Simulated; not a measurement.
SnSe:
```cif
data_Se4Sn4
_chemical_formula_sum 'Sn4 Se4'
_space_group_name_H-M_alt 'Cmcm'
_space_group_IT_number 63
_space_group_name_Hall '-C 2c 2'
_cell_length_a 3.96943
_cell_length_b 11.11746
_cell_length_c 6.21694
_cell_angle_alpha 90.000
_cell_angle_beta 90.000
_cell_angle_gamma 90.000
loop_
_atom_site_label
_atom_site_type_symbol
_atom_site_symmetry_multiplicity
_atom_site_Wyckoff_symbol
_atom_site_fract_x
_atom_site_fract_y
_atom_site_fract_z
_atom_site_occupancy
Sn1 Sn 4 c 0.00000 0.15832 0.25000 1
Se1 Se 4 c 0.00000 0.16983 0.75000 1
```
(The calculation used a cell of 4 atoms; values per cell refer to that cell.)

Relaxed with PBE+D3(BJ). DFT-PBE+D3(BJ) with PAW potentials gives a gap of 0.37 eV.

### Question
What gap does HSE06 give on the same cell (PAW)?

### Answer
0.82 eV, 0.44 eV more. The hybrid was solved on a coarser mesh and at special points; its gap is the smallest among all of these.

```csv
k,v1 PBE+D3(BJ),c1 PBE+D3(BJ),v1 HSE06,c1 HSE06
Γ,-1.34,1.90,___,___
Y,-0.21,0.98,___,___
T,-0.23,1.01,-0.23,1.53
Z,-1.67,1.73,-1.82,2.26
S,-1.59,1.67,-1.75,2.23
R,-0.85,1.06,___,___
Σ0,-1.13,1.15,___,___
A0,-0.77,1.04,-0.82,1.55
```

### Question
Top valence (v1) and lowest conduction level (c1) in eV from each method's valence maximum (which need not be a listed point): supply the withheld HSE06 values.

### Answer

- Γ, v1 HSE06: -1.57
- Γ, c1 HSE06: 2.47
- Y, v1 HSE06: -0.14
- Y, c1 HSE06: 1.39
- R, v1 HSE06: -0.93
- R, c1 HSE06: 1.58
- Σ0, v1 HSE06: -1.25
- Σ0, c1 HSE06: 1.65

Cost on shared cores: the PBE+D3(BJ) run (SCF on a 8×8×5 mesh, then bands and DOS) about 110 core-seconds (a rough figure), the HSE06 run (SCF on 6×6×4, then a few points) roughly 16 core-minutes; the tasks are unlike.

This is a known high-temperature phase of the composition, computed here at zero pressure and temperature. Symmetry was held in the PBE+D3(BJ) relaxation. At this level the phase is dynamically unstable (imaginary phonons). Spin–orbit coupling is left out wherever it is not named.

Potentials: the later of the program's two PAW sets.
